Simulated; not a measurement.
La2O3:
```
CELL_PARAMETERS angstrom
      3.91922     0.00000     0.00000
     -1.95961     3.39415     0.00000
      0.00000     0.00000     6.13860
ATOMIC_POSITIONS crystal
  La 0.66667 0.33333 0.75260
  La 0.33333 0.66667 0.24740
  O  0.66667 0.33333 0.35460
  O  0.33333 0.66667 0.64540
  O  0.00000 0.00000 0.00000
```

Relaxed with the unnamed program at the HSE06 level (PAW). Indices refer to the conventional cell of P-3m1, a = b = 3.9192 Å, c = 6.1386 Å, α = β = 90.00°, γ = 120.00°.

Question: Simulate the powder diffraction pattern (Cu Kα1, λ = 1.54056 Å; lines above 1 %) up to 2θ = 90°.

Answer: Simulated powder pattern, Cu Kα1, λ = 1.54056 Å (kinematic, ideal powder, no thermal factors, no anomalous dispersion; the 30 strongest lines at most, above 1 %, up to 2θ = 90°):

```csv
2θ (°),d (Å),I/Imax (%),hkl
26.23,3.394,29,(1 0 -1 0)
29.07,3.069,28,(0002)
30.06,2.970,100,(0 1 -1 1)+(1 0 -1 1)
39.55,2.277,27,(0 1 -1 2)+(1 0 -1 2)
46.29,1.960,34,(1 1 -2 0)
52.15,1.752,28,(1 0 -1 3)+(0 1 -1 3)
53.99,1.697,3.9,(2 0 -2 0)
55.60,1.652,27,(1 1 -2 2)
56.19,1.636,18,(2 0 -2 1)+(0 2 -2 1)
60.25,1.535,3.4,(0004)
62.48,1.485,6.5,(2 0 -2 2)+(0 2 -2 2)
66.85,1.398,2.9,(0 1 -1 4)+(1 0 -1 4)
72.27,1.306,10,(0 2 -2 3)+(2 0 -2 3)
73.80,1.283,3.1,(2 1 -3 0)
75.67,1.256,15,(1 2 -3 1)+(2 1 -3 1)
79.22,1.208,9.6,(1 1 -2 4)
81.20,1.184,6.1,(1 2 -3 2)+(2 1 -3 2)
83.70,1.155,7.9,(1 0 -1 5)+(0 1 -1 5)
85.17,1.138,1.6,(2 0 -2 4)+(0 2 -2 4)
85.82,1.131,5.4,(3 0 -3 0)
```

The HSE06 relaxation kept the symmetry of its start. Scalar-relativistic: spin–orbit coupling is off unless named, which matters more the heavier the elements.

Potentials: the earlier of the program's two PAW sets. The files were generated under PBE; for other functionals the program regenerates the frozen cores, and for LDA and PBEsol the local potential too.
